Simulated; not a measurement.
TiPbO₃ (tetragonal-perovskite type, space group P4mm)

```xyz
5
Lattice="3.8382 0.0000 0.0000 0.0000 3.8382 0.0000 0.0000 0.0000 4.7854" Properties=species:S:1:pos:R:3 pbc="T T T"
Ti     1.9191     1.9191     2.3029
Pb     0.0000     0.0000     0.1924
O      1.9191     1.9191     4.0427
O      1.9191     0.0000     1.7701
O      0.0000     1.9191     1.7701
```

In this cell atom 4 (O, nearest neighbour Ti at 1.992 Å; its periodic images, 3.8 Å or more away, move with it) is moved by s towards the nearest neighbour, unit vector (0.000, 0.964, 0.268); all other atoms and the cell stay fixed.

Level of theory: PBE (plane waves to 420 eV, PAW, scalar-relativistic). k mesh 7×7×6 (Γ-centred), Fermi-Dirac smearing 0.05 eV. Energies are smeared free energies. Spin-orbit coupling is left out, though Pb is heavy. The PAW data are the program's earlier set. TiPbO3 is run without spin polarisation. TiPbO3 was relaxed with its symmetry unable to fall. The zero of ΔE is the undisplaced structure.

| s (Å) | ΔE (meV/cell) |
|---|---|
| -0.200 | 214.1 |
| -0.160 | 134.7 |
| -0.120 | 74.9 |
| -0.080 | withheld |
| -0.040 | 8.3 |
| 0.000 | 0.0 |
| 0.040 | 8.5 |
| 0.080 | 34.7 |
| 0.120 | 80.4 |
| 0.160 | 148.2 |
| 0.200 | 241.8 |

Question: Fit a polynomial form (powers 2, 3, 4) to the given rows and predict ΔE at s = -0.080.

Answer: Least squares on the 10 given rows: ΔE = (5218)·s² + (1709)·s³ + (12020)·s⁴, in meV/cell with s in Å; root-mean-square residual 0.17 meV/cell. At -0.080 the fit gives 33.0 meV/cell; the calculation gives 33.1 meV/cell, so the interpolation is off by -0.1 (-0.3 %). The quadratic term alone would give 33.4 meV/cell.

(For displaced atoms, the force is minus the slope of the energy, and its curvature is a force constant, which sets phonon frequencies.)
